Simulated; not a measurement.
# PtS and its competing phases

The calculation used DFT PBE, scalar-relativistic, plane waves, PAW. Settings: cutoff 420 eV, Γ-centred meshes spaced at most about 0.3 Å⁻¹, and about 0.25 Å⁻¹ or finer for metals (2π included), Gaussian smearing. No spin polarisation.

The zero of energy is the elements' standard structures at the same level; no fitted shifts are applied.

All energies are static (0 K, no zero-point motion). These runs have no spin–orbit coupling, which can matter for Pt. The reference form of S is held partly by dispersion forces, which this level lacks.

The competitors are the elements and 2 reference phases of this chemical system (from databases or known types: PtS, PtS2), relaxed at the same level; other known phases may be missing.

The candidate was reached from: close-packed anion layers stacked AB.

```
Pt S
1.0
     3.74214    0.00000    0.00000
    -1.87107    3.24079    0.00000
     0.00000    0.00000    5.56844
Pt S
2 2
Direct
  0.00000 0.00000 0.00000
  0.00000 0.00000 0.50000
  0.33333 0.66667 0.75000
  0.66667 0.33333 0.25000
```

**Question.** Where does it stand against these competitors?

**Answer.** Not the lowest form: another structure of the same formula lies lower. Its formation energy is 0.080 eV/atom. The lowest competing phase at this composition is this:

| phase | space group | source | share of atoms | ΔE_f (eV/atom) |
| --- | --- | --- | --- | --- |
| PtS | P4_2/mmc (No. 131) | Materials Project | 1.0000 | -0.436 |

The candidate lies 0.52 eV/atom above this phase. The candidate matches no cell in the subsets of the Crystallography Open Database and the Materials Project at hand. A phase this far over the hull is unlikely to be made. It has the nickel arsenide type.
